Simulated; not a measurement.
# HfSi₂B₂ and its competing phases

These are results of DFT PBE, scalar-relativistic, plane waves, PAW, not measurements. Settings: cutoff 420 eV, Γ-centred meshes spaced at most about 0.3 Å⁻¹, and about 0.25 Å⁻¹ or finer for metals (2π included), Gaussian smearing. No spin polarisation.

The zero of energy is the elements' standard structures at the same level; no fitted shifts are applied.

Temperature and zero-point effects are left out. Spin–orbit coupling, which can matter for Hf, is left out.

The competitors are the elements and 10 reference phases of this chemical system (from databases or known types, among them Hf2Si, Hf3Si2, HfB, HfB12, HfB2, HfB3, HfSi, HfSi2), relaxed at the same level; other known phases may be missing.

The candidate was reached from: a relaxed cell, shaken at random and relaxed again.

```
Hf Si B
1.0
     3.35181    0.00000    0.00000
    -1.29041    4.52470    0.00000
    -1.09837   -0.94191    8.30992
Hf Si B
2 4 4
Direct
  0.54533 0.64868 0.72729
  0.45467 0.35132 0.27271
  0.52476 0.80745 0.08319
  0.80812 0.22387 0.57086
  0.47524 0.19255 0.91681
  0.19188 0.77613 0.42914
  0.06689 0.45798 0.90812
  0.74941 0.95658 0.33679
  0.93312 0.54202 0.09188
  0.25059 0.04342 0.66321
```

The lowest competing mixture at this composition:

| phase | space group | source | share of atoms | ΔE_f (eV/atom) |
| --- | --- | --- | --- | --- |
| Si | - | element | 0.4000 | -0.0007 |
| HfB2 | P6/mmm (No. 191) | COD | 0.6000 | -1.008 |

The lowest database cell of Si (-0.0007) lies slightly below the reference, hence the non-zero entry.

Question: What are the hull's energy here, the candidate's formation energy and its margin?

Answer: The hull lies at -0.605 eV/atom, the weighted sum of the last column. The candidate has -0.033 eV/atom, which is 0.57 eV/atom above it. The candidate matches no cell in the subsets of the Crystallography Open Database and the Materials Project at hand. A phase this far over the hull is unlikely to be made. It holds Si–Si pairs (shortest 2.40 Å) and B–B pairs (shortest 1.72 Å).
